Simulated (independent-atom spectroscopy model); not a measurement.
Simulated for a thin foil from relativistic binary-encounter-Bethe cross sections with tabulated yields, Coster-Kronig feeding and branching; no absorption or detector response. Only a fixed set of main lines is modelled (Kα, Kβ; from Sc Lℓ, Lη, Lα, Lβ1-4,6,15, Lγ1-3; from Gd Mα and Mβ, which are rough), and Siegbahn partners within 80 eV are merged at their weighted mean. Lines under 0.5 % are left out. Conditions: 200 keV beam, spectrum up to 20 keV.

Q: Which composition gives this spectrum?

| energy (keV) | relative intensity |
| --- | --- |
| 0.183 | 41.8 |
| 2.253 | 3.8 |
| 2.382 | 1.1 |
| 2.558 | 100.0 |
| 2.683 | 36.2 |
| 2.755 | 8.3 |
| 2.763 | 0.68 |
| 2.836 | 5.5 |
| 2.965 | 2.0 |
| 3.181 | 1.4 |
| 19.150 | 13.5 |
| 19.279 | 25.6 |

In this model the signal per atom, relative to the largest, is 0.278 for the peak at 0.183, 1.00 for the peak at 2.558.

A. B₂Ru
B. B₃Ru
C. B₃Ru₂
D. B₃Ru₇

A: C. Assignments: 0.183 B Kα1,2, 2.253 Ru Lℓ, 2.382 Ru Lη, 2.558 Ru Lα1,2, 2.683 Ru Lβ1, 2.755 Ru Lβ3,4, 2.763 Ru Lβ6, 2.836 Ru Lβ2,15, 2.965 Ru Lγ1, 3.181 Ru Lγ2,3, 19.150 Ru Kα2, 19.279 Ru Kα1. Intensity over signal per atom gives B 41.8/0.278 ≈ 150, Ru 100.0/1.00 ≈ 100, in the ratio 3 : 2.
